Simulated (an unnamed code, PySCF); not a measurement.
A molecule has these computed properties:

- dipole moment (PBE0/def2-TZVPD, PySCF; gas phase, geometry PBE-D3(BJ)/def2-TZVP) = 3.60 D
- dipole moment (PBE/def2-TZVPD, PySCF; gas phase, geometry PBE-D3(BJ)/def2-TZVP) = 3.24 D
- dipole moment (M06-2X/def2-TZVPD, PySCF; gas phase, geometry B3LYP-D3(BJ)/def2-TZVP) = 4.15 D
- vertical ionisation energy (to the singlet) (CCSD(T)/CBS(def2-TZVPPD,def2-QZVPPD), the unnamed code; geometry B3LYP-D3(BJ)/def2-TZVP (unnamed code). Frozen core, no spin-orbit coupling) = 6.87 eV
- atomisation energy De (CCSD(T)/CBS(def2-TZVPPD,def2-QZVPPD), the unnamed code; geometry B3LYP-D3(BJ)/def2-TZVP (unnamed code). Frozen core, no spin-orbit coupling) = 328.5 kJ/mol
- dipole moment (B3LYP/def2-TZVPD, PySCF; gas phase, geometry B3LYP-D3(BJ)/def2-TZVP) = 3.57 D

### Question
Identify it.
(A) BBr2 (SMILES Br[B]Br, multiplicity 2)
(B) ClFPb (SMILES [F][Pb][Cl])
(C) BrSn (SMILES [Br][Sn], multiplicity 2)
(D) BrPb (SMILES [Br][Pb], multiplicity 2)

### Answer
D, BrPb (SMILES [Br][Pb], multiplicity 2). The others differ: BBr2 (SMILES Br[B]Br, multiplicity 2) has dipole moment 0.36 D (PBE0/def2-TZVPD, PySCF; gas phase, geometry B3LYP-D3(BJ)/def2-TZVP) and dipole moment 0.47 D (PBE/def2-TZVPD, PySCF; gas phase, geometry B3LYP-D3(BJ)/def2-TZVP); ClFPb (SMILES [F][Pb][Cl]) has atomisation energy De 846.5 kJ/mol (CCSD(T)/CBS(def2-TZVPPD,def2-QZVPPD), the unnamed code) and dipole moment 4.79 D (B3LYP/def2-TZVPD, PySCF; gas phase, geometry r2SCAN-D4/def2-TZVP); BrSn (SMILES [Br][Sn], multiplicity 2) has dipole moment 2.84 D (M06-2X/def2-TZVPD, PySCF; gas phase, geometry PBE0-D3(BJ)/def2-TZVP) and dipole moment 2.43 D (PBE/def2-TZVPD, PySCF; gas phase, geometry B3LYP-D3(BJ)/def2-TZVP).
